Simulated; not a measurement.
A starting guess for Yb:

```
CELL_PARAMETERS angstrom
      0.00000     2.74500     2.74500
      2.74500     0.00000     2.74500
      2.74500     2.74500     0.00000
ATOMIC_POSITIONS crystal
  Yb 0.00000 0.00000 0.00000
```
Starting moments (μB, in the order of the atoms Yb): 1.0.

Question: What pressure does r²SCAN+D4 in a plane-wave PAW code find here?

Answer: -2.7 GPa.

Question: Cell and atoms are relaxed under the start's symmetry. What changes?

Answer: The volume shrinks by 16.2 % and the energy changes by -66 meV/atom; space group Fm-3m. Structure at the end of this first relaxation, on a coarse k-mesh:
```
CELL_PARAMETERS angstrom
      0.00000     2.58809     2.58809
      2.58809     0.00000     2.58809
      2.58809     2.58809     0.00000
ATOMIC_POSITIONS crystal
  Yb 0.00000 0.00000 0.00000
```

The cell was relaxed with r²SCAN+D4 under the symmetry of its start. The workflow began spin-polarised and lost its moments. The 4f shell is in the valence. No Hubbard U is applied. The pairwise dispersion correction was not fitted to metals. Scalar-relativistic: spin–orbit coupling is off unless named, which matters more the heavier the elements.

Potentials: the earlier of the program's two PAW sets. The files were generated under PBE; for other functionals the program regenerates the frozen cores, and for LDA and PBEsol the local potential too.
